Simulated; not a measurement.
# CaTl4O3 (R-3m) at 2 levels of theory

One geometry, relaxed with PBE; plane waves with PAW potentials, scalar-relativistic. No spin polarisation. Gaps are the least over mesh and band path; pressure is positive in compression.

```
Ca Tl O
1.0
     1.77265    1.02344   16.29071
    -1.77265    1.02344   16.29071
     0.00000   -2.04688   16.29071
Ca Tl O
1 4 3
Direct
  0.50000 0.50000 0.50000
  0.10762 0.10762 0.10762
  0.89238 0.89238 0.89238
  0.30183 0.30183 0.30183
  0.69817 0.69817 0.69817
  0.19305 0.19305 0.19305
  0.80695 0.80695 0.80695
  0.00000 0.00000 0.00000
```

```
level  cutoff (eV)    k mesh  gap (eV)  pressure (GPa)
  PBE          420  12×12×12      0.95             0.0
```

Question: What comes out on the same cell with r2SCAN?

Answer:
```
 level  cutoff (eV)    k mesh  gap (eV)  pressure (GPa)
r2SCAN          500  12×12×12      1.25            -2.2
```

Spin-orbit coupling matters for the bands of heavy elements and is left out. The cell holds layers, chains or molecules and no dispersion correction was added, so their binding is poorly described.

The structure comes from a generated guess; another structure or a mixture of phases may lie lower.

Cost: 4 of the runs behind this (inputs of 8 atoms; 1 unconverged or failed) lasted 58 s to 13 min of wall time each, on one thread of Arm Neoverse V2. Of these: PBE cell relaxation, 6.7 min; PBE single point, 7.4 min; r2SCAN single point, 13 min. The times give a sense of scale, and aren't a controlled comparison. The hosts were shared, and the program was a development build.
